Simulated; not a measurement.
V2GeC:
Space group P6₃/mmc (No. 194); a = 3.0020 Å, b = 3.0020 Å, c = 12.0246 Å, α = 90.00°, β = 90.00°, γ = 120.00°

```json
[
 {"atom": "V", "site": "4f", "symmetry": "3m.", "x": "0.3333", "y": "0.6667", "z": "0.0887"},
 {"atom": "Ge", "site": "2d", "symmetry": "-6m2", "x": "0.6667", "y": "0.3333", "z": "0.2500"},
 {"atom": "C", "site": "2a", "symmetry": "-3m.", "x": "0.0000", "y": "0.0000", "z": "0.0000"}
]
```

Relaxed at zero pressure with plane-wave PAW r²SCAN.

Q: The volume is lowered by 6 % and shape and atoms relax at that volume. What pressure results, and how do the axes share the change?

A: 14.1 GPa; a -2.1 %, b -2.1 %, c -1.9 %; the energy rises by 29 meV/atom.

Q: Give the new structure.

A: 
Space group P6₃/mmc (No. 194); a = b = 2.938 Å, c = 11.801 Å, α = β = 90.00°, γ = 120.00°

```
atom  site  symmetry       x       y       z
----  ----  --------  ------  ------  ------
V       4f       3m.  0.3333  0.6667  0.0907
Ge      2d      -6m2  0.6667  0.3333  0.2500
C       2a      -3m.  0.0000  0.0000  0.0000
```

The phase is kept; no other phase was compared at this pressure.

Space group P6_3/mmc. The first step of the workflow began from a Materials Project structure, measured or hypothetical; the Crystallography Open Database copy checked does not list it. Whether it is the stable phase at ambient conditions was not checked. Symmetry was held in the r²SCAN relaxation; of distortions, only those at the zone centre were tested. The run is not spin-polarised.

Potentials: the later of the program's two PAW sets.
